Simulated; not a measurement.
# How far is this Ti3In from the hull?

Method: DFT PBE, scalar-relativistic, plane waves, PAW. Settings: cutoff 420 eV, Γ-centred meshes spaced at most about 0.3 Å⁻¹, and about 0.25 Å⁻¹ or finer for metals (2π included), Gaussian smearing. Spin is collinear in cells that carry moments; the others ran without spin or lost their moments.

Energies over the elements count from the elements' standard structures at the same level, with no fitted energy shifts.

All energies are static (0 K, no zero-point motion). Another magnetic order may lie lower.

The competitors are the elements and 4 reference phases of this chemical system (from databases or known types: Ti2In5, Ti3In, Ti3In4, TiIn), relaxed at the same level; other known phases may be missing.

The candidate was reached from: random cell.

```
CELL_PARAMETERS angstrom
4.09885 0.00000 0.00000
-2.04942 3.54971 0.00000
0.00000 0.00000 5.83482
ATOMIC_POSITIONS crystal
Ti 0.33333 0.66667 0.71791
Ti 0.66667 0.33333 0.28209
Ti 0.00000 0.00000 0.50000
In 0.00000 0.00000 0.00000
```

Task: Is it stable, and against what?

Result: Not the lowest form: another structure of the same formula lies lower. Its formation energy is 0.543 eV/atom. The lowest competing phase at this composition is this:

```json
{"phase": "Ti3In", "space group": "P6_3/mmc (No. 194)", "source": "Materials Project", "share of atoms": "1.0000", "ΔE_f (eV/atom)": "-0.136"}
```

The candidate lies 0.68 eV/atom above this phase. The candidate matches no cell in the subsets of the Crystallography Open Database and the Materials Project at hand. The margin is far too high for a likely synthesis. It carries parallel moments up to 0.6 μB.
